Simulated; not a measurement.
Values for one crystal, relaxed and computed with HSE06 in a plane-wave PAW code; other levels are named.

- Volume per atom = 11.05 Å³
- Band gap = 6.33 eV (indirect)
- Gap with spin–orbit coupling = 6.34 eV (at the special points and the edges found without it)
- Conduction-band minimum = at Γ
- Pressure derivative B′ = 6.1
- Valence-band maximum = at Z
- Bulk modulus (Birch–Murnaghan fit) = 189 GPa

Task: Which of these materials gives this?
A. MgO, rock salt
B. BaTiO3, cubic perovskite
C. HfO2, P4_2/nmc (Hf on 2a, O on 4d)
D. ZnO, wurtzite

Result: C, HfO2, P4_2/nmc (Hf on 2a, O on 4d)

This is a known high-temperature phase of the composition, computed here at zero pressure and temperature. The HSE06 relaxation kept the symmetry of its start; its stability against distortions is not shown here. The run is not spin-polarised. The hybrid was solved on a coarse mesh, the path and, where they were found, the r²SCAN edge points; its band edges are the extreme levels among these. Spin–orbit coupling is left out wherever it is not named.

Potentials: the earlier of the program's two PAW sets. The files were generated under PBE; for other functionals the program regenerates the frozen cores, and for LDA and PBEsol the local potential too.
